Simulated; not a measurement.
MgBr$_{2}$ (CdI2 type), relaxed and computed with several functionals (plane waves, PAW).

```json
[
 {"functional": "r²SCAN+D4", "a (Å)": "3.836", "c (Å)": "6.342", "V (Å³/atom)": "26.93", "gap (eV)": "5.22", "ΔH_f (eV/atom)": "-1.72"},
 {"functional": "r²SCAN", "a (Å)": "(withheld)", "c (Å)": "(withheld)", "V (Å³/atom)": "(withheld)", "gap (eV)": "(withheld)", "ΔH_f (eV/atom)": "(withheld)"},
 {"functional": "PBE", "a (Å)": "3.883", "c (Å)": "7.272", "V (Å³/atom)": "31.66", "gap (eV)": "4.47", "ΔH_f (eV/atom)": "-1.51"}
]
```

Problem. What belongs in the gaps?

Solution. 
- r²SCAN, a (Å): 3.852
- r²SCAN, c (Å): 6.528
- r²SCAN, V (Å³/atom): 27.97
- r²SCAN, gap (eV): 5.27
- r²SCAN, ΔH_f (eV/atom): -1.72

Relaxed far from the usual cell of the phase: MgBr2, CdI2 type with PBE. Standing as an ambient phase not checked: MgBr2, CdI2 type. Weakly bound layers, chains or molecules computed without a dispersion correction, so cells and soft constants are ill determined: MgBr2, CdI2 type with r²SCAN; MgBr2, CdI2 type with PBE. All cells were relaxed under the symmetry of their starts (and spin orders); stability against distortions was not tested throughout. Scalar-relativistic: spin–orbit coupling is off unless named, which matters more the heavier the elements.

Potentials: the later of the program's two PAW sets.

The program is a plane-wave DFT code.

Formation energies count from the lowest solids of the elements computed at the same level, not from gases.
